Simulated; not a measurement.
## Co₃W₂ and its competing phases

Theory: DFT PBE, scalar-relativistic, plane waves, PAW. Settings: cutoff 420 eV, Γ-centred meshes spaced at most about 0.3 Å⁻¹, and about 0.25 Å⁻¹ or finer for metals (2π included), Gaussian smearing. Spin is collinear.

The zero of energy is the elements' standard structures at the same level; no fitted shifts are applied.

All energies are static (0 K, no zero-point motion). These runs have no spin–orbit coupling, which can matter for W. Another magnetic order may lie lower.

The competitors are the elements and 3 reference phases of this chemical system (from databases or known types: Co3W, CoW, CoW3), relaxed at the same level; some compounds that the Crystallography Open Database lists (Co7W6) aren't among them, so the margin is a lower bound.

The candidate was reached from: Co and W ordered on hcp sites.

```
CELL_PARAMETERS angstrom
2.69483 0.00000 0.00000
-1.34742 2.33379 0.00000
0.00000 0.00000 21.19829
ATOMIC_POSITIONS crystal
Co 0.00000 0.00000 0.78182
Co 0.00000 0.00000 0.21818
Co 0.00000 0.00000 0.39964
Co 0.00000 0.00000 0.60036
Co 0.33333 0.66667 0.30910
Co 0.33333 0.66667 0.69090
W 0.00000 0.00000 0.00000
W 0.33333 0.66667 0.88131
W 0.33333 0.66667 0.11869
W 0.33333 0.66667 0.50000
```

**Question.** Where does it stand against these competitors?

**Answer.** Not stable. Its formation energy is 0.290 eV/atom. The lowest competing mixture at this composition is this:

```csv
phase,space group,source,share of atoms,ΔE_f (eV/atom)
W,-,element,0.2000,0.000
Co3W,P6_3/mmc (No. 194),COD,0.8000,-0.090
```

The mixture lies at -0.072 eV/atom, and the candidate lies at least 0.36 eV/atom above it. The candidate matches no cell in the subsets of the Crystallography Open Database and the Materials Project at hand. The margin is far too high for a likely synthesis. It carries parallel moments up to 1.4 μB.
